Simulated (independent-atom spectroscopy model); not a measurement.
## X-ray reflectivity of MoSe₂ / Al₂O₃

Model calculation of the specular X-ray reflectivity by Parratt recursion with Névot-Croce roughness and Henke factors; no beam divergence or background; θ is the grazing angle of incidence, not 2θ. Photon energy 6930.3 eV; layers from the top.

| layer | density (g/cm³) | thickness (nm) | roughness of its top (nm) |
| --- | --- | --- | --- |
| MoSe₂ | 6.3 | 4.65 | 0.77 |
| Al₂O₃ | 3.95 | substrate | 0.76 |

(θ (°), log₁₀ R): (0.100, -0.01), (0.150, -0.02), (0.200, -0.03), (0.250, -0.04), (0.300, -0.07), (0.350, -0.44), (0.400, -0.80), (0.450, -1.04), (0.500, -1.25), (0.550, -1.43), (0.600, -1.62), (0.650, -1.80), (0.700, -1.98), (0.750, -2.16), (0.800, -2.35), (0.850, -2.55), (0.900, -2.75), (0.950, -2.97), (1.000, -3.19), (1.050, -3.40), (1.100, -3.61), (1.150, -3.79), (1.200, -3.93), (1.250, -4.02), (1.300, -4.07), (1.350, -4.11), (1.400, -4.15), (1.450, -4.19), (1.500, -4.25), (1.550, -4.31), (1.600, -4.39), (1.650, -4.49), (1.700, -4.59), (1.750, -4.71), (1.800, -4.84), (1.850, -4.99), (1.900, -5.15), (1.950, -5.33), (2.000, -5.51), (2.050, -5.71), (2.100, -5.92), (2.150, -6.12), (2.200, -6.31), (2.250, -6.46), (2.300, -6.58), (2.350, -6.65), (2.400, -6.71), (2.450, -6.75), (2.500, -6.81), (2.550, -6.87)

The reflectivity stays below one half from 0.35° on. Away from its ends the grid shows no minima deeper than 0.02 in log₁₀ R, and log₁₀ R is -6.9 at 2.55°.
